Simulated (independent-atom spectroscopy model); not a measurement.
# Angle-resolved photoemission from 6.2 nm MgF₂ on Si

Model calculation of the angle-resolved photoelectron peak ratio of a uniform film on a substrate, with effective attenuation lengths from TPP-2M inelastic mean free paths (nominal band gaps) corrected for elastic scattering by the single-scattering albedo, Dirac-Hartree-Slater cross sections, magic-angle geometry in the dipole approximation. Angles are from the surface normal. Film MgF₂ (3.07 g/cm³) on Si (2.33 g/cm³), photon energy 9251.7 eV, peaks Mg 1s (film) and Si 1s (substrate).

Attenuation lengths: 15.7 nm for the film peak in the film, 14.7 nm for the substrate peak in the film and 12.1 nm in the substrate.

The ratio is R = R∞·[1 − exp(−d/(L_f cos θ))]/exp(−d/(L_s cos θ)), with L_f and L_s the first two lengths and R∞ = 0.4150 the ratio of the bulk signals, which holds the third.

```csv
emission angle (°),film/substrate ratio
0,0.207
10,0.211
20,0.223
30,0.247
40,0.290
45,0.323
50,0.367
55,0.431
```
